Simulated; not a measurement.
Consider the following.

C:
```
C
1.0
    2.50771     0.00000     0.00000
   -1.25385     2.17174     0.00000
    0.00000     0.00000    12.36809
C
12
Direct
  0.66667   0.33333   0.35492
  0.33333   0.66667   0.64508
  0.33333   0.66667   0.85492
  0.66667   0.33333   0.14508
  0.66667   0.33333   0.02077
  0.33333   0.66667   0.97923
  0.33333   0.66667   0.52077
  0.66667   0.33333   0.47923
  0.00000   0.00000   0.68686
  0.00000   0.00000   0.31314
  0.00000   0.00000   0.18686
  0.00000   0.00000   0.81314
```

This is the PBEsol-relaxed structure. Cartesian axes are those of the cell as given.

Q: All from plane-wave PAW PBEsol, unless another level is named. Predict the band gap.

A: 4.33 eV (indirect).

Q: Give the hole effective mass, band 1 of 2 at the edge.

A: 0.80 along x, 0.68 along z (mₑ).

Q: What about the smallest direct gap on the standard path?

A: 5.36 eV.

Q: Next, the conduction-band minimum?

A: on the Γ–M line, 74 % of the way from Γ (6 equivalent valleys).

Q: And the valence-band maximum?

A: at Γ.

Space group P6_3/mmc. The workflow started from a Materials Project entry (that database holds measured and hypothetical structures alike). Its sites differ from those of the usual phase in this space group: another stacking or structure type. Symmetry was held in the PBEsol relaxation; its stability against distortions is not shown here.

Potentials: the earlier of the program's two PAW sets. The files were generated under PBE; for other functionals the program regenerates the frozen cores, and for LDA and PBEsol the local potential too.
